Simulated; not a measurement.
ZrO2:
```cif
data_O4Zr2
_chemical_formula_sum 'Zr2 O4'
_space_group_name_H-M_alt 'P42/mnm'
_space_group_IT_number 136
_space_group_name_Hall '-P 4n 2n'
_cell_length_a 4.81291
_cell_length_b 4.81291
_cell_length_c 3.22192
_cell_angle_alpha 90.000
_cell_angle_beta 90.000
_cell_angle_gamma 90.000
loop_
_atom_site_label
_atom_site_type_symbol
_atom_site_symmetry_multiplicity
_atom_site_Wyckoff_symbol
_atom_site_fract_x
_atom_site_fract_y
_atom_site_fract_z
_atom_site_occupancy
Zr1 Zr 2 a 0.00000 0.00000 0.00000 1
O1 O 4 g 0.19439 0.19439 0.50000 1
```

Relaxed at zero pressure with DFT-LDA with PAW potentials.

Question: The volume is lowered by 6 % and shape and atoms relax at that volume. What pressure results, and how do the axes share the change?

Answer: 15.5 GPa; a -2.5 %, b -2.5 %, c -1.1 %; the energy rises by 34 meV/atom.

Question: The gap sampled on the k-mesh is 3.62 eV before. And after?

Answer: 3.80 eV.

Question: Give the new structure.

Answer: 
Space group P4₂/mnm (No. 136); a = 4.693 Å, b = 4.693 Å, c = 3.185 Å, α = 90.00°, β = 90.00°, γ = 90.00°

```
atom  site  symmetry       x       y       z
----  ----  --------  ------  ------  ------
Zr      2a      m.mm  0.0000  0.0000  0.0000
O       4g      m.2m  0.1947  0.1947  0.5000
```

The phase is kept; no other phase was compared at this pressure.

Space group P4_2/mnm (rutile). The workflow started from a Materials Project entry (that database holds measured and hypothetical structures alike); the Crystallography Open Database copy checked does not list it. It is not the phase usual at ambient conditions (space group No. 14). Symmetry was held in the LDA relaxation; whether a distortion lowers the energy is not shown. The run is not spin-polarised. Scalar-relativistic: spin–orbit coupling is off unless named, which matters more the heavier the elements.

Potentials: the later of the program's two PAW sets.
